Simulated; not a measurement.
ScF3:
```
ScF3
1.0
    4.02039     0.00000     0.00000
    0.00000     4.02039     0.00000
    0.00000     0.00000     4.02039
Sc F
1 3
Cartesian
  0.00000   0.00000   0.00000
  2.01020   0.00000   0.00000
  0.00000   2.01020   0.00000
  0.00000   0.00000   2.01020
```

x, y and z are the axes in which the lattice vectors are written.

Question: Give the high-frequency dielectric tensor and the Born effective charge tensors of the independent atoms from DFPT, the unnamed program at the PBEsol level (PAW).

Answer: 
ε∞:
```
2.25  0.00  0.00
0.00  2.25  0.00
0.00  0.00  2.25
```
Z* of atom 1 (Sc), rows: field, columns: displacement, in e:
```
3.98  0.00  0.00
0.00  3.98  0.00
0.00  0.00  3.98
```
Z* of atom 2 (F), rows: field, columns: displacement, in e:
```
-2.70   0.00   0.00
 0.00  -0.64   0.00
 0.00   0.00  -0.64
```

Space group Pm-3m (ReO3 type). The workflow started from an entry of the Crystallography Open Database (COD, 300 K), which files this formula under 4 space groups. Whether it is the stable phase at ambient conditions was not checked. The PBEsol relaxation kept the symmetry of its start; whether a distortion lowers the energy is not shown. No spin polarisation was allowed.

Potentials: the later of the program's two PAW sets.
